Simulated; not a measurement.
YbPb:
Space group P4/mmm (No. 123); a = 3.5812 Å, b = 3.5812 Å, c = 4.4186 Å, α = 90.00°, β = 90.00°, γ = 90.00°

```csv
atom,site,symmetry,x,y,z
Pb,1a,4/mmm,0.0000,0.0000,0.0000
Yb,1d,4/mmm,0.5000,0.5000,0.5000
```

Relaxed with r²SCAN.

Problem. Tabulate the valence density and the electron localisation function along the shortest Pb–Pb contact (3.58 Å), DFT-r²SCAN with PAW potentials.

Solution. 

| distance from Pb (Å) | density (e/Å³) | ELF |
|---|---|---|
| 0.36 | 6.66 | 0.02 |
| 0.54 | 4.05 | 0.14 |
| 0.72 | 2.12 | 0.31 |
| 0.90 | 1.00 | 0.38 |
| 1.07 | 0.50 | 0.35 |
| 1.25 | 0.28 | 0.33 |
| 1.43 | 0.19 | 0.32 |
| 1.61 | 0.14 | 0.30 |
| 1.79 | 0.13 | 0.29 |
| 1.97 | 0.14 | 0.30 |
| 2.15 | 0.19 | 0.32 |
| 2.33 | 0.28 | 0.33 |
| 2.51 | 0.50 | 0.35 |
| 2.69 | 1.00 | 0.38 |
| 2.86 | 2.12 | 0.31 |
| 3.04 | 4.05 | 0.14 |
| 3.22 | 6.66 | 0.02 |

The density is the valence pseudo-density with augmentation charge, so density and ELF within about 1 Å of a nucleus are not all-electron values.

The workflow started from an entry of the Crystallography Open Database (COD). Whether it is the stable phase at ambient conditions was not checked. The r²SCAN relaxation kept the symmetry of its start; whether a distortion lowers the energy is not shown. The workflow began spin-polarised and lost its moments. The cell computed holds one magnetic atom, so no antiferromagnetic order was within reach. The 4f shell is in the valence. No Hubbard U is applied. Axis ratios of metals converge slowly with the k-mesh, so a and c are less sure than the volume. Spin–orbit coupling is left out wherever it is not named.

Potentials: the later of the program's two PAW sets.
